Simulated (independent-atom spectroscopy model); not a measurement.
**X-ray fluorescence of Cu₁₈S₁₁**

Material: Cu₁₈S₁₁, density 5.51 g/cm³ (from a DFT-relaxed cell). Calculated with the Sherman equation for a thick sample under monochromatic light: primary fluorescence only, ideal detector. Only a fixed set of main lines is modelled (Kα, Kβ; from Sc Lℓ, Lη, Lα, Lβ1-4,6,15, Lγ1-3; from Gd Mα and Mβ, which are rough), and Siegbahn partners within 80 eV are merged at their weighted mean. Lines under 1 keV or 0.3 % are left out.

Conditions: 17.479 keV photons, incidence 90°, take-off 30° from the surface.

```
energy (keV)  assignment  relative intensity  depth (μm)
       8.041    Cu Kα1,2               100.0          11
       8.905    Cu Kβ1,3                16.5          14
```

The depth is the 1/e sampling depth of each line in this geometry.

No peak is listed for S: its lines are not excited, lie outside the range or fall under the cut.
